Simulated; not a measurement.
**KAg₂AsO₄ squeezed and stretched**

A database entry relaxed whole under r2SCAN (I-42m):

```
K Ag As O
1.0
    -2.96700    2.96700    3.47149
     2.96700   -2.96700    3.47149
     2.96700    2.96700   -3.47149
K Ag As O
1 2 1 4
Direct
  0.50000 0.50000 0.00000
  0.25000 0.75000 0.50000
  0.75000 0.25000 0.50000
  0.00000 0.00000 0.00000
  0.02765 0.69404 0.00000
  0.30596 0.30596 0.33362
  0.69404 0.02765 0.00000
  0.97235 0.97235 0.66638
```

The cell was scaled uniformly, its shape held, and the atoms relaxed at each volume with plane-wave PAW DFT (r2SCAN, 500 eV, 8×8×8 Γ-centred mesh, fermi-dirac occupations of width 0.020 eV; no spin, no spin-orbit coupling). One row is withheld.

```csv
volume (Å³/atom),energy over the lowest (meV/atom),pressure (GPa),gap over mesh and path (eV)
14.363,13.7,5.08,0.608
14.669,5.9,3.21,0.625
14.974,1.4,1.52,0.642
15.280,0.0,0.02,0.659
15.585,1.2,-1.26,0.679
15.891,?,?,?
16.197,10.3,-3.43,0.715
```

Problem. Fit the pressures of the other rows to the third-order Birch-Murnaghan form.

Solution. With f = [(V₀/V)^(2/3) − 1]/2 and P = 3B₀f(1 + 2f)^(5/2)[1 + 3(B₀′ − 4)f/2], least squares gives V₀ = 15.29 Å³ an atom, B₀ = 69.2 GPa and B₀′ = 5.3; the rows miss the fit by 0.02 GPa. The slope of the energies differs from these pressures by less than 0.05 GPa.

Problem. How does the gap move with volume?

Solution. A parabola in ln(V/V₀) through the other rows has the slope dE_g/d ln V = +0.9 eV at V₀, so by B₀ the gap moves by -13 meV a GPa at this fixed shape: it narrows under pressure.

Problem. What does the withheld row hold?

Solution. The fit gives -2.42 GPa at 15.891 Å³; the run gave -2.39 GPa and 4.7 meV an atom. Its gap is 0.698 eV, against 0.696 eV from the parabola.

Caveats: the shape of the cell was held, so B₀ is an upper bound where the axes differ in stiffness; 0 K, fixed nuclei; the symmetry was kept, and this need not be the phase that is stable at 0 K; one mesh for all volumes; r2SCAN gaps lie as a rule under measured ones; the slope of the gap can be off by tens of per cent, more where shallow d levels or spin-orbit coupling act on the edges; no spin-orbit coupling, which narrows gaps of heavier elements; pressure is positive in compression.

Timing: 8 timed runs behind this (inputs of 8 atoms) needed 57 s to 1.7 min of wall time each (median 97 s), on 2 threads of AMD EPYC 9R14 (Zen 4). Launch command: `dft run input.yaml --threads 2 --pin off --max-ram 5632MiB --backend cpu --events-out ev --progress --plain --runs-dir out`. The hosts were shared, and the program was a development build.
